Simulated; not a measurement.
GeBCN:
```yaml
crystal:
  lattice:
    - [1.47121, 0.84940, 4.82121]
    - [-1.47121, 0.84940, 4.82121]
    - [0.00000, -1.69881, 4.82121]
  atoms:
    - { symbol: B, position: [0.00255, 0.00255, 0.00255] }
    - { symbol: N, position: [0.88833, 0.88833, 0.88833] }
    - { symbol: Ge, position: [0.49547, 0.49547, 0.49547] }
    - { symbol: C, position: [0.36361, 0.36361, 0.36361] }
```

Relaxed with PBE. Special points in fractions of this cell's reciprocal vectors: Γ (0.000, 0.000, 0.000); T (0.500, 0.500, 0.500); H2 (0.813, 0.187, 0.500); H0 (0.500, -0.187, 0.187); L (0.500, 0.000, 0.000); S0 (0.344, -0.344, 0.000); S2 (0.656, 0.000, 0.344); F (0.500, 0.000, 0.500).

Task: List the band energies nearest the valence-band maximum at these points for PBE (plane waves, PAW).

Result: In eV from the valence-band maximum; about four levels below and three above (degenerate sets whole), none deeper than 8.9 eV; points with the same levels are listed once.

```csv
k,below,above
Γ,-3.73 -3.73 -1.24 0.00 0.00,1.17 5.75 6.61 6.61
T,-3.64 -3.64 -0.32 -0.32,2.81 5.92 6.50
H2,-7.49 -5.36 -4.53 -3.07,2.44 4.02 5.66
L,-6.68 -5.25 -4.78 -2.55,2.52 4.78 5.74
S0,-7.82 -5.19 -4.80 -3.12,2.46 4.63 5.29
F,-5.56 -4.96 -2.10 -1.83,0.51 3.04 5.07
```

Space group R3m. The start of the workflow was typed in or built on a structure type; neither database checked (COD, Materials Project) lists it. Its standing as an ambient phase is unchecked. The cell was relaxed with PBE under the symmetry of its start; whether a distortion lowers the energy is not shown. Its formation energy is positive at this level, so the cell may be metastable or incomplete. Spin–orbit coupling is left out wherever it is not named.

Potentials: the earlier of the program's two PAW sets.
